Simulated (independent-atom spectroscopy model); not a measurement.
Model calculation of the angle-resolved photoelectron peak ratio of a uniform film on a substrate, with effective attenuation lengths from TPP-2M inelastic mean free paths (nominal band gaps) corrected for elastic scattering by the single-scattering albedo, Dirac-Hartree-Slater cross sections, magic-angle geometry in the dipole approximation. Angles are from the surface normal. Film Ru (11.36 g/cm³) on InP (4.81 g/cm³), photon energy 1486.7 eV, peaks Ru 3d5/2 (film) and In 3d5/2 (substrate).

Attenuation lengths: 1.32 nm for the film peak in the film, 1.16 nm for the substrate peak in the film and 1.98 nm in the substrate.

Question: The model is R = R∞·[1 − exp(−d/(L_f cos θ))]/exp(−d/(L_s cos θ)), with L_f and L_s the lengths of the film and substrate peaks in the film, and R∞ = 1.255 the ratio of the two bulk signals. How thick is the film?

| emission angle (°) | film/substrate ratio |
| --- | --- |
| 0 | 3.49 |
| 10 | 3.59 |
| 20 | 3.93 |
| 30 | 4.63 |
| 40 | 6.00 |
| 45 | 7.19 |
| 50 | 9.04 |
| 55 | 12.1 |

Answer: d = 1.6 nm. At normal emission 1 − exp(−d/L_f) = 0.703 and exp(−d/L_s) = 0.253, which gives R ≈ 3.49.
